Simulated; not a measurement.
LaF3:
```
CELL_PARAMETERS angstrom
      4.12943     0.00000     0.00000
     -2.06471     3.57619     0.00000
      0.00000     0.00000     7.28677
ATOMIC_POSITIONS crystal
  La 0.66667 0.33333 0.75000
  La 0.33333 0.66667 0.25000
  F  0.33333 0.66667 0.92011
  F  0.66667 0.33333 0.07989
  F  0.66667 0.33333 0.42011
  F  0.33333 0.66667 0.57989
  F  0.00000 0.00000 0.25000
  F  0.00000 0.00000 0.75000
```

Cartesian axes are those of the cell as given.

### Question
Give the high-frequency dielectric tensor and the Born effective charge tensors of the independent atoms from DFPT, plane-wave PAW PBEsol.

### Answer

ε∞:
```
2.97  0.00  0.00
0.00  2.97  0.00
0.00  0.00  3.01
```
Z* of atom 1 (La), rows: field, columns: displacement, in e:
```
4.21  0.00  0.00
0.00  4.21  0.00
0.00  0.00  4.26
```
Z* of atom 3 (F), rows: field, columns: displacement, in e:
```
-1.18   0.00   0.00
 0.00  -1.18   0.00
 0.00   0.00  -1.81
```
Z* of atom 7 (F), rows: field, columns: displacement, in e:
```
-1.84   0.00   0.00
 0.00  -1.84   0.00
 0.00   0.00  -0.64
```

Space group P6_3/mmc. The workflow started from a Materials Project entry (that database holds measured and hypothetical structures alike); the Crystallography Open Database files this formula in space group No. 194, but the cells were not matched. Whether it is the stable phase at ambient conditions was not checked. The PBEsol relaxation kept the symmetry of its start. At this level the phase is dynamically unstable (imaginary phonons). Scalar-relativistic: spin–orbit coupling is off unless named, which matters more the heavier the elements.

Potentials: the later of the program's two PAW sets.
